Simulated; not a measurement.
A run. Input:

Input:
```yaml
crystal:
  lattice:
    - [-1.6347336027, 1.6347336027, 4.1615744629]
    - [1.6347336027, -1.6347336027, 4.1615744629]
    - [1.6347336027, 1.6347336027, -4.1615744629]
  atoms:
    - { symbol: Sc, position: [0.0, 0.0, 0.0] }
    - { symbol: Cu, position: [0.6745579518, 0.6745579518, 0.0] }
    - { symbol: Cu, position: [0.3254420482, 0.3254420482, 0.0] }
kpoints:
  mp_grid: { grid: [17, 17, 17] }
hamiltonian:
  xc: r2scan
  pseudopotentials: { kind: paw }
scf:
  occupations: { method: gaussian, width: 0.1 }
relax:
  f_tol: 0.01
  max_steps: 60
  cell: { stress_tol: 0.015 }
output: { eigenvalues: true }
```

Output (shortened):

```
basis.fft_grid_basis auto: the FFT boxes are laid along the combinations [[1, 0, 1], [0, 1, 1], [0, 0, 1]] of the cell's own vectors, 3.269, 3.269 and 4.761 Å …
Pseudopotential: Sc, paw, valence charge 11
Pseudopotential: Cu, paw, valence charge 19
Functional definition: r2SCAN
Crystal: 3 atoms, lattice volume = 44.485 Å³
Basis set: ecut = 500 eV, 1111 PW (Γ), FFT grids on a1+a3, a2+a3, a3, exchange–correlation on 96×96×144 points (64 copies of the dense FFT grid, shifted against one another)
Bands: 30, of which v1, the nominal top of the filled ones, is band 25 counted from 1 (24 counted from 0)
Symmetry: 16 space group operations
Space group: I4/mmm (ITA 139), of the structure as read, at distance tolerance 3.5e-5 Å
k-points: 405 of 4913
SCF iter   1: F=—  HF=-15403.878474 eV  |F-HF|=—  |Δ(HF+E_count)|=         —  Δρ=4.14e-2  dr2=6.44e-1  dr2_τ=7.63e-3  ethr=1.77e-3  ⟨swp⟩=3.3  Hψ=39157  notcnv=0
preconditioner: auto → Kerker (q_TF=auto, 2.773 Å⁻¹)
SCF iter   2: F=—  HF=-15403.883991 eV  |F-HF|=—  |Δ(HF+E_count)|=   5.52e-3  Δρ=2.68e-2  dr2=1.51e-1  dr2_τ=5.32e-3  ethr=1.31e-3  ⟨swp⟩=2.0  Hψ=21893  notcnv=0  defer=405
SCF iter   3: F=—  HF=-15403.832223 eV  |F-HF|=—  |Δ(HF+E_count)|=   5.18e-2  Δρ=9.78e-3  dr2=5.72e-2  dr2_τ=1.54e-4  ethr=3.07e-4  ⟨swp⟩=2.4  Hψ=20631  notcnv=0  defer=405
SCF iter   4: F=—  HF=-15403.822449 eV  |F-HF|=—  |Δ(HF+E_count)|=   9.77e-3  Δρ=2.14e-3  dr2=1.60e-3  dr2_τ=1.30e-4  ethr=1.17e-4  ⟨swp⟩=1.5  Hψ=15648  notcnv=0  defer=405
SCF iter   5: F=—  HF=-15403.823815 eV  |F-HF|=—  |Δ(HF+E_count)|=   1.37e-3  Δρ=9.16e-4  dr2=7.73e-4  dr2_τ=4.99e-6  ethr=3.27e-6  ⟨swp⟩=2.0  Hψ=16605  notcnv=0  defer=405
SCF iter   6: F=—  HF=-15403.823859 eV  |F-HF|=—  |Δ(HF+E_count)|=   4.42e-5  Δρ=4.57e-4  dr2=9.58e-5  dr2_τ=3.69e-7  ethr=1.58e-6  ⟨swp⟩=2.4  Hψ=17370  notcnv=0  defer=405
SCF iter   7: F=—  HF=-15403.823868 eV  |F-HF|=—  |Δ(HF+E_count)|=   9.15e-6  Δρ=2.88e-4  dr2=4.82e-5  dr2_τ=3.45e-7  ethr=1.95e-7  ⟨swp⟩=1.0  Hψ=11745  notcnv=0  defer=405
SCF iter   8: F=—  HF=-15403.823865 eV  |F-HF|=—  |Δ(HF+E_count)|=   2.95e-6  Δρ=2.44e-5  dr2=2.71e-7  dr2_τ=6.50e-9  ethr=9.84e-8  ⟨swp⟩=1.9  Hψ=12932  notcnv=0  defer=405
SCF iter   9: F=-15403.823865 eV  HF=-15403.823865 eV  |F-HF|=9.45e-9  |Δ(HF+E_count)|=   2.18e-7  Δρ=8.59e-6  dr2=3.88e-8  dr2_τ=6.94e-10  ethr=2.04e-10  ⟨swp⟩=8.0  Hψ=49160  notcnv=0
SCF 1 converged in 9 iterations: F = -15403.823865 eV  dr2 = 3.88e-8
relax step   1: F+E_penalty+E_count = -15403.82386546 eV  Δ(F+E_penalty+E_count) = +0.000e0 eV  max|allowed force component| = 2.439e-3 eV/Å  Δτ_max = 0.0000 Å  P = +0.013 GPa  Ω = 44.485 Å³  (9 SCF iters, dr2 threshold 1.00e-7 eV, accepted)
Crystal: 3 atoms, lattice volume = 44.491 Å³
iter 1 solved again at ethr=8.96e-9 eV; its pass at ethr=3.10e-3 eV (dr2=4.39e-6 eV) is discarded
SCF iter   1: F=—  HF=-15403.823856 eV  |F-HF|=—  |Δ(HF+E_count)|=         —  Δρ=1.07e-4  dr2=4.38e-6  dr2_τ=7.60e-6  ethr=8.96e-9  ⟨swp⟩=1.9  Hψ=44774  notcnv=0
preconditioner: auto → Kerker (q_TF=auto, 2.773 Å⁻¹)
SCF iter   2: F=—  HF=-15403.823863 eV  |F-HF|=—  |Δ(HF+E_count)|=   6.77e-6  Δρ=8.67e-5  dr2=1.60e-6  dr2_τ=3.81e-8  ethr=8.95e-9  ⟨swp⟩=2.0  Hψ=22072  notcnv=0
SCF iter   3: F=—  HF=-15403.823863 eV  |F-HF|=—  |Δ(HF+E_count)|=   4.18e-7  Δρ=2.53e-5  dr2=3.23e-7  dr2_τ=2.87e-9  ethr=3.27e-9  ⟨swp⟩=2.0  Hψ=16748  notcnv=0
SCF iter   4: F=—  HF=-15403.823862 eV  |F-HF|=—  |Δ(HF+E_count)|=   2.78e-8  Δρ=1.14e-5  dr2=3.61e-8  dr2_τ=1.61e-9  ethr=6.59e-10  ⟨swp⟩=2.4  Hψ=18986  notcnv=0
SCF iter   5: F=—  HF=-15403.823862 eV  |F-HF|=—  |Δ(HF+E_count)|=   1.21e-8  Δρ=7.61e-6  dr2=1.57e-8  dr2_τ=2.47e-10  ethr=7.37e-11  ⟨swp⟩=2.6  Hψ=22596  notcnv=0
SCF iter   6: F=—  HF=-15403.823862 eV  |F-HF|=—  |Δ(HF+E_count)|=   1.97e-9  Δρ=1.41e-6  dr2=1.38e-9  dr2_τ=2.42e-11  ethr=3.20e-11  ⟨swp⟩=2.0  Hψ=17230  notcnv=0
SCF iter   7: F=-15403.823862 eV  HF=-15403.823862 eV  |F-HF|=3.84e-10  |Δ(HF+E_count)|=  5.51e-10  Δρ=1.21e-6  dr2=5.98e-10  dr2_τ=4.73e-12  ethr=2.79e-12  ⟨swp⟩=3.8  Hψ=34395  notcnv=0
SCF 2 converged in 7 iterations: F = -15403.823862 eV  dr2 = 5.98e-10
relax step   2: F+E_penalty+E_count = -15403.82386249 eV  Δ(F+E_penalty+E_count) = +2.970e-6 eV  max|allowed force component| = 1.437e-3 eV/Å  Δτ_max = 0.0002 Å  P = -0.005 GPa  Ω = 44.491 Å³  energy of the carried Pulay correction = -4.289e-6 eV  (7 SCF …
Crystal: 3 atoms, lattice volume = 44.491 Å³
iter 1 solved again at ethr=2.93e-9 eV; its pass at ethr=3.10e-3 eV (dr2=1.44e-6 eV) is discarded
SCF iter   1: F=—  HF=-15403.823866 eV  |F-HF|=—  |Δ(HF+E_count)|=         —  Δρ=1.42e-6  dr2=7.00e-10  dr2_τ=6.79e-11  ethr=2.93e-9  ⟨swp⟩=4.1  Hψ=80256  notcnv=0
preconditioner: auto → Kerker (q_TF=auto, 2.773 Å⁻¹)
SCF iter   2: F=—  HF=-15403.823866 eV  |F-HF|=—  |Δ(HF+E_count)|=   2.28e-8  Δρ=4.08e-7  dr2=9.52e-11  dr2_τ=8.99e-12  ethr=1.43e-12  ⟨swp⟩=2.1  Hψ=21438  notcnv=0
SCF iter   3: F=—  HF=-15403.823866 eV  |F-HF|=—  |Δ(HF+E_count)|=  1.64e-11  Δρ=9.09e-7  dr2=3.12e-10  dr2_τ=2.18e-12  ethr=1.00e-12  ⟨swp⟩=2.0  Hψ=16489  notcnv=0
SCF iter   4: F=—  HF=-15403.823866 eV  |F-HF|=—  |Δ(HF+E_count)|=  3.82e-11  Δρ=1.78e-7  dr2=1.57e-11  dr2_τ=3.05e-13  ethr=1.00e-12  ⟨swp⟩=2.4  Hψ=16991  notcnv=0
SCF iter   5: F=—  HF=-15403.823866 eV  |F-HF|=—  |Δ(HF+E_count)|=  1.27e-11  Δρ=8.04e-8  dr2=3.62e-12  dr2_τ=4.59e-13  ethr=1.00e-12  ⟨swp⟩=1.0  Hψ=12150  notcnv=0
SCF iter   6: F=-15403.823866 eV  HF=-15403.823866 eV  |F-HF|=1.82e-12  |Δ(HF+E_count)|=  3.64e-12  Δρ=4.55e-8  dr2=7.26e-13  dr2_τ=1.60e-14  ethr=1.00e-12  ⟨swp⟩=4.1  Hψ=42220  notcnv=0
SCF 3 converged in 6 iterations: F = -15403.823866 eV  dr2 = 7.26e-13
relax step   3: F+E_penalty+E_count = -15403.82386626 eV  Δ(F+E_penalty+E_count) = -3.771e-6 eV  max|allowed force component| = 1.443e-3 eV/Å  Δτ_max = 0.0000 Å  P = -0.005 GPa  Ω = 44.491 Å³  stress off target by 9.10e-3 GPa  SCF on the basis re-selected at …
basis re-selected at this cell: Δ(F+E_penalty+E_count) = -3.771e-6 eV, ΔP = +0.000 GPa vs the last step
the relaxation is at rest under the 16 symmetry operations that the run kept from its start: a minimum is not shown …
SCF converged after 6 iterations
Stability not checked: this state was not tested for a lower state beside it, because too few of the mixer's solves of this state at the end of the SCF gave a …
Free energy (F): -15403.823866 eV
Harris-Foulkes:  -15403.823866 eV  (|F-HF|=1.82e-12)
Internal energy: -15403.817793 eV  (E = F + TS)
E sigma→0 (E₀):  -15403.820830 eV
Entropy (-TS):   -0.006073 eV (-2.024 meV/atom)
Fermi energy:    14.153416 eV
--- Per-component energies (eV) ---
  E_band       = -1002.629162
  E_kinetic    = 861.956415
  E_local      = -9980.617955  (includes V_loc(G=0)·N_el)
  E_nonlocal   = 864.327021
  E_hartree    = 4355.573751
  E_xc         = -269.076661
  E_vxc        = -393.580096  (∫ρ·V_xc dr)
  E_paw        = -4314.764412  (= ΣΔE_a)
  E_vpaw       = -1093.764788  (= ΣTr[D̂ρ^β])
  E_aug_tail   = 0.000295  (compensation charges beyond the density's cutoff)
  E_vtau       = 27.902531  (kinetic-family band-sum trace: ∫τ·v_τ [+ j·A + Jᵃ·Aᵃ] dr)
  E_ewald      = -6920.375538
  E_core_change = -0.840708  (= ΣΔE_core)
  E_smearing   = -0.006073  (= −TS)
  E_closure    =  0.000000  (closes the sum)
  Σ components = -15403.823866   (vs F -15403.823866, Δ=0.00e0)
  [band-id]    e_kinetic+e_local+e_nonlocal+2·e_hartree+e_vxc+e_vpaw+e_augmentation_tail+e_vtau = -1002.629076   (vs E_band -1002.629162, Δ=8.61e-5)
--- Forces (eV/Å), atoms counted from 1 ---
  atom   1  Sc     0.00000000     0.00000000     0.00000000
  atom   2  Cu     0.00000000     0.00000000     0.00144270
  atom   3  Cu     0.00000000     0.00000000    -0.00144270
  max |Σ_I F_I| component: 2.43e-17 eV/Å
--- Stress (GPa, compression-positive) ---
       -0.009104       0.000000       0.000000
        0.000000      -0.009104       0.000000
        0.000000       0.000000       0.003683
  P = ⅓ Tr σ = -0.0048 GPa (-0.048 kbar)
--- Band table (eV; the first three rows and the last of 405) ---
  k-point 0: bands = ["-102.6170", "-102.6106", "-58.4513", "-58.4324", "-58.4260", "-58.4260", "-58.3994", "-58.3994", "-37.3070", "-14.9967", "-14.8585", "-14.8585", "5.9210", "10.0881", "10.3802", "10.5885", "10.6669", "10.9919", "11.0290", "11.0290", …
  k-point 1: bands = ["-102.6169", "-102.6107", "-58.4513", "-58.4338", "-58.4262", "-58.4238", "-58.4003", "-58.3994", "-37.3056", "-14.9950", "-14.8662", "-14.8652", "6.0347", "10.0987", "10.3880", "10.5636", "10.6657", "10.9056", "11.0166", "11.0297", …
  k-point 2: bands = ["-102.6166", "-102.6110", "-58.4512", "-58.4360", "-58.4268", "-58.4195", "-58.4029", "-58.3993", "-37.3015", "-14.9902", "-14.8878", "-14.8842", "6.3689", "10.1318", "10.4066", "10.4749", "10.7044", "10.7933", "10.9653", "11.0319", …
  k-point 404: bands = ["-102.6166", "-102.6110", "-58.4451", "-58.4392", "-58.4263", "-58.4259", "-58.3991", "-58.3991", "-37.3054", "-15.0118", "-14.8664", "-14.8578", "7.7637", "9.0216", "9.7567", "9.9033", "10.7403", "10.8196", "10.8622", "11.2181", …
--- Relaxed structure (2 steps of the walk, 2 accepted, 1 SCFs on fresh bases) ---
  F+E_penalty+E_count = -15403.82386626 eV   max|allowed force component| = 1.443e-3 eV/Å   (the final SCF, on the basis selected at the relaxed cell)
  cell:  # Å, volume = 44.4915 Å³
    - [-1.6347573002004685, 1.6347573002004685, 4.162080336549195]
    - [1.6347573002004685, -1.6347573002004685, 4.162080336549195]
    - [1.6347573002004685, 1.6347573002004685, -4.162080336549195]
  atoms:
    - { symbol: Sc, position: [0.0, 0.0, 0.0] }
    - { symbol: Cu, position: [0.6745845816890387, 0.6745845816890387, 0.0] }
    - { symbol: Cu, position: [0.3254154183109615, 0.3254154183109615, 0.0] }
```

Cost: very roughly 3 core-minutes on shared cores.

The workflow started from a Materials Project entry (that database holds measured and hypothetical structures alike); the Crystallography Open Database copy checked does not list it. Its standing as an ambient phase is unchecked. Symmetry was held in the r²SCAN relaxation; its stability against distortions is not shown here. No spin polarisation was allowed.

Potentials: the later of the program's two PAW sets.

The program is a plane-wave DFT code.
